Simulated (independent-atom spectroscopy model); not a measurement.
# X-ray reflectivity of Zr / Nb / LiF / GaN

Calculated: specular X-ray reflectivity by Parratt recursion with Névot-Croce roughness and Henke factors; no beam divergence or background; θ is the grazing angle of incidence, not 2θ. Photon energy 8047.8 eV; layers from the top.

| layer | density (g/cm³) | thickness (nm) | roughness of its top (nm) |
| --- | --- | --- | --- |
| Zr | 6.36 | 2.18 | 0.73 |
| Nb | 7.41 | 15.9 | 0.73 |
| LiF | 2.54 | 3.38 | 0.99 |
| GaN | 6.15 | substrate | 0.11 |

```
θ (°)  log₁₀ R
  0.1    -0.02
 0.15    -0.02
  0.2    -0.03
 0.25    -0.05
  0.3    -0.08
 0.35    -0.20
  0.4    -0.46
 0.45    -2.10
  0.5    -1.23
 0.55    -1.31
  0.6    -2.29
 0.65    -2.38
  0.7    -1.91
 0.75    -2.19
  0.8    -3.44
 0.85    -2.92
  0.9    -2.62
 0.95    -2.98
    1    -4.78
 1.05    -3.50
  1.1    -3.32
 1.15    -3.85
  1.2    -5.07
 1.25    -3.83
  1.3    -3.84
 1.35    -4.71
  1.4    -4.61
 1.45    -3.99
  1.5    -4.09
 1.55    -4.85
  1.6    -4.68
 1.65    -4.21
  1.7    -4.28
 1.75    -4.82
  1.8    -4.89
 1.85    -4.49
  1.9    -4.52
 1.95    -4.91
    2    -5.07
 2.05    -4.78
```

The reflectivity stays below one half from 0.4° on. Away from its ends the grid shows 9 minima deeper than 0.02 in log₁₀ R, and log₁₀ R is -4.8 at 2.05°.
